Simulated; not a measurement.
SnS in space group Pnma (No. 62; Sn on 4c, S on 4c), plane-wave PAW r²SCAN+D4, all energies at zero smearing, with the estimated change up to a 700 eV cutoff added, with one set of potentials and settings (totals compare only within such a set). Cell of 8 atoms (4 Sn, 4 S): -27782.816 eV.

```csv
element,reference phase,E (eV/atom)
Sn,"Fd-3m, 2 atoms in the cell",-6038.7502
S,"P2/c, 32 atoms in the cell",-905.9104
```

Formation energy per atom, worked out: (-27782.816 − 4×(-6038.7502) − 4×(-905.9104))/8 = -0.522 eV/atom (-50 kJ per mol of atoms), at 0 K, without zero-point energy or fitted corrections.

Symmetry was held in the r²SCAN+D4 relaxation; of distortions, only those at the zone centre were tested. The references are the lowest solids computed at this level, not always the standard phases. Spin–orbit coupling is left out wherever it is not named.

Potentials: the later of the program's two PAW sets.
